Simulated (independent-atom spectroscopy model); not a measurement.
**NaHoSe₂: electron backscattering and penetration**

Material: NaHoSe₂, density 5.699 g/cm³ (from a DFT-relaxed cell). Simulated by single-scattering Monte Carlo in a thick homogeneous target (6000 tracks per energy, so values carry statistical noise): Dirac partial-wave elastic cross sections of free atoms and continuous slowing down by the Joy-Luo formula, without straggling or secondary electrons. Tracks are followed down to 3 % of the beam energy or 100 eV, whichever is larger.

Beam tilt 45° from the normal.

| beam (keV) | backscatter coefficient | mean exit energy / beam energy | depth holding 99 % of tracks (nm) | median deposition depth (nm) | radius holding 90 % of exits (nm) |
| --- | --- | --- | --- | --- | --- |
| 7 | 0.47 | 0.76 | 300 | 80 | 170 |
| 15 | 0.47 | 0.76 | 1000 | 270 | 590 |
| 30 | 0.49 | 0.78 | 3200 | 860 | 1700 |

Run: 0.99 s of CPU time on 1 thread of Intel(R) Xeon(R) Processor @ 2.60GHz (shared host), peak memory 0.87 GiB.
